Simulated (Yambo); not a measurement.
Yambo run on a free-standing WSe₂ monolayer (symmetry P-6m2, slab cell 16.3 Å high). The wavefunctions are PBE (stringent potentials; Quantum ESPRESSO, PseudoDojo norm-conserving, 104 Ry, without SOC) ones on a 6×6×1 mesh (31 occupied bands); a = 3.2866 Å, b = 3.2866 Å, c = 16.3000 Å, α = 90.00°, β = 90.00°, γ = 120.00°.

Yambo input:

```
rim_cut
HF_and_locXC
RandQpts= 1000000
RandGvec= 2 Ry
CUTGeo= "slab z"
EXXRLvcs= 104 Ry
VXCRLvcs= 416 Ry
% QPkrange
 1 | 1 | 31 | 32 |
 4 | 4 | 31 | 32 |
 5 | 5 | 31 | 32 |
 7 | 7 | 31 | 32 |
%
```

k points by index: 1 = Γ, 4 = M, 5 = (0.167, 0.167), 7 = K.

Table of the .hf output:

```
#    K-point    Band    Eo [eV]    Ehf [eV]    Vxc [eV]    Vnlxc [eV]
#
    1    31    -0.426967    -1.266414    -14.60381    -15.44325
    1    32    2.984669    7.411717    -15.98011    -11.55306
    4    31    -0.874633    -2.927303    -14.98835    -17.04102
    4    32    2.473028    7.687341    -17.37128    -12.15697
    5    31    -0.798794    -1.903528    -15.54596    -16.65070
    5    32    1.649942    5.631125    -14.53034    -10.54916
    7    31    0.000000    -0.363276    -15.23301    -15.59628
    7    32    1.669290    5.987299    -16.28299    -11.96498
```
Exchange alone, without screening.

Geometry relaxed with PBE+D3(BJ).
